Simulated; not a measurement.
# Ca: one input, then a changed one

The geometry is COD entry 9011034, unchecked; take it as a test cell. It was measured hot, at 740 K. The listed cell was then made from it by scaling, straining or moving an atom.

First run: DFT, PBEsol, PAW with the program's default frozen-core files, scalar-relativistic.

Command: `dft run input.yaml --threads 1 --pin off --max-ram 2048MiB --backend cpu --events-out ev --progress --plain --runs-dir out` The run took about 4.5 s on 1 thread of a shared machine.

```yaml
crystal:
  lattice:
    - [-2.2694770646, 2.2694770646, 2.2694770646]
    - [2.2694770646, -2.2694770646, 2.2694770646]
    - [2.2694770646, 2.2694770646, -2.2694770646]
  atoms:
    - { symbol: Ca, position: [0.0, 0.0, 0.0] }
kpoints:
  mp_grid: { grid: [10, 10, 10] }
scf:
  occupations: { method: fermi_dirac, width: 0.05 }
hamiltonian:
  xc: pbesol
  pseudopotentials: { kind: paw }
output:
  forces: true
  stress: true
  efg: { contact_densities: true }
relax:
  f_tol: 0.005
  max_steps: 80
  cell: {}
```

Result: converged; relaxed volume 40.453 Å³/atom; 24 SCF iterations in all.

The input is then changed:

```diff
@@ -7,7 +7,8 @@
     - { symbol: Ca, position: [0.0, 0.0, 0.0] }
 kpoints:
-  mp_grid: { grid: [10, 10, 10] }
+  mp_grid: { grid: [5, 5, 5] }
 scf:
-  occupations: { method: fermi_dirac, width: 0.05 }
+  occupations: { method: methfessel_paxton, width: 0.005 }
+  eigensolver: { kind: davidson }
 hamiltonian:
   xc: pbesol
```

**Question.** What does the second run give?

**Answer.** It converged; energy at zero smearing +12.4 meV/atom from the first run; relaxed volume 40.698 Å³/atom; 20 SCF iterations in all.
